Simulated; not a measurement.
AcS in the CsCl-type structure

Method: r²SCAN, scalar-relativistic; no spin polarisation; PAW, 600 eV, Γ-centred 10×10×10 mesh, 0.05 eV Gaussian smearing; PAW files: the program's generated set soft_2.

```xyz
2
Lattice="3.7175 0.0000 0.0000 0.0000 3.7175 0.0000 0.0000 0.0000 3.7175" Properties=species:S:1:pos:R:3 pbc="T T T"
Ac    0.0000    0.0000    0.0000
S     1.8588    1.8588    1.8588
```

This is a trial structure made by placing the elements on a prototype's sites, so it needn't be the stable form.

The cell is relaxed to zero pressure at this level.

Path: Γ–X–M–Γ–R–X | R–M, with Γ = (0.000, 0.000, 0.000), X = (0.000, 0.500, 0.000), M = (0.500, 0.500, 0.000), R = (0.500, 0.500, 0.500) in reciprocal vectors of the calculation's cell.

Q: Is it a metal or an insulator, and if it has a gap, where are the band edges on this path?

A: A metal: bands cross the Fermi level.

Bands as a text map, energy in eV from the Fermi level (dashes), each leg drawn with the same width:
```
  4.86 |*****   **  *   ******  *  * * ***     *     
  4.57 |     ****        **   **  *   **  **    *    
  4.29 |**    *  * *      ****      ** * ** **** *   
  4.00 |  *  ****** ***  *  *    * * *  ****   *  ***
  3.71 |   **  ***** * * * *  * ** *    * **  *      
  3.43 |   *    * * *   *  *          *         *    
  3.14 |      *   *     *      ** *   *              
  2.86 |   **    * *      *    **        **      *   
  2.57 |          **     *            *  *     * *   
  2.29 |  *  *   ** *  **  *           *  *       *  
  2.00 |     ****  * *** **   *  **     *  *       **
  1.71 |                **  *    *       *        *  
  1.43 | *          *  *               *        *    
  1.14 |*   *        **      *          *          **
  0.86 |                  *     *                    
  0.57 |                                             
  0.29 |                                 *       *   
  0.00 |---*------**-----*---------------------------
 -0.29 |         *      *  *   *          *          
 -0.57 |      ***   *     *                *      *  
 -0.86 |  *  *       ***                           **
 -1.14 |    *              *                         
 -1.43 | ***                * *                      
 -1.71 |**                   *                       
 -2.00 |                                             
 -2.29 |                                             
 -2.57 |                                             
 -2.86 |                                             
        Γ      X      M      Γ      R      XR       M
```

The calculation's cell holds 27 valence electrons, an odd number. Without magnetic order each band takes two, so one stays part-filled and the crystal must be a metal. A formal count (Ac³⁺, S²⁻) leaves 1 electron a formula unit beyond the anions' closed shells. It goes into the bands above the anion p states, which fits the metal found.

For elements this heavy, spin–orbit coupling would shift levels and gaps; it isn't included here. Spin polarisation wasn't tried.

Run time: the r2SCAN single point behind this (2 atoms in its input) needed 29 s of wall time on 2 threads (processor not recorded). The program was a development build.
